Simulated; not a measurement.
The relaxed structure here is a generated cell of ZnAu: the first start was made by placing the elements on the sites of a structure type, and the end was not matched to a known phase here, so it may be hypothetical. Known forms of ZnAu include space group No. 221.

A relaxed cell of ZnAu (Cmcm (No. 63)), relaxed on a k-mesh at least as fine as the one used below. Method: PBE (plane waves to 420 eV, PAW, scalar-relativistic). Γ-centred k-mesh 12×12×4 on the run's cell (coarser than for final values), Fermi–Dirac smearing 0.05 eV.

```
CELL_PARAMETERS angstrom
      1.43417    -5.35754     0.00000
      1.43417     5.35754     0.00000
      0.00000     0.00000     8.77494
ATOMIC_POSITIONS crystal
  Au 0.59131 0.40869 0.37500
  Au 0.59131 0.40869 0.87500
  Au 0.40869 0.59131 0.12500
  Au 0.40869 0.59131 0.62500
  Zn 0.84185 0.15815 0.37500
  Zn 0.84185 0.15815 0.87500
  Zn 0.15815 0.84185 0.12500
  Zn 0.15815 0.84185 0.62500
```

The atoms are displaced by (Å):

```json
[
 {"atom": "Au1", "ux": "-0.037", "uy": "-0.071", "uz": "0.093"},
 {"atom": "Au2", "ux": "0.008", "uy": "0.027", "uz": "-0.053"},
 {"atom": "Au3", "ux": "0.034", "uy": "-0.061", "uz": "0.116"},
 {"atom": "Au4", "ux": "-0.056", "uy": "-0.014", "uz": "0.021"},
 {"atom": "Zn5", "ux": "0.018", "uy": "-0.113", "uz": "-0.060"},
 {"atom": "Zn6", "ux": "0.027", "uy": "0.062", "uz": "-0.010"},
 {"atom": "Zn7", "ux": "0.006", "uy": "0.029", "uz": "0.042"},
 {"atom": "Zn8", "ux": "0.006", "uy": "0.054", "uz": "-0.024"}
]
```

Q: What forces (eV/Å) and pressure result?

A: 
```json
[
 {"atom": "Au1", "Fx": "0.11", "Fy": "-0.04", "Fz": "-0.54"},
 {"atom": "Au2", "Fx": "0.00", "Fy": "-0.02", "Fz": "0.53"},
 {"atom": "Au3", "Fx": "-0.04", "Fy": "0.01", "Fz": "-1.07"},
 {"atom": "Au4", "Fx": "0.12", "Fy": "0.33", "Fz": "-0.19"},
 {"atom": "Zn5", "Fx": "-0.02", "Fy": "0.31", "Fz": "0.77"},
 {"atom": "Zn6", "Fx": "-0.06", "Fy": "-0.16", "Fz": "0.29"},
 {"atom": "Zn7", "Fx": "-0.02", "Fy": "-0.09", "Fz": "-0.20"},
 {"atom": "Zn8", "Fx": "-0.09", "Fy": "-0.34", "Fz": "0.41"}
]
```

Pressure +1.2 GPa.

No spin polarisation in the result.

The run that gave the undisplaced cell could not lose the symmetry of its start, so the end can be a saddle point.
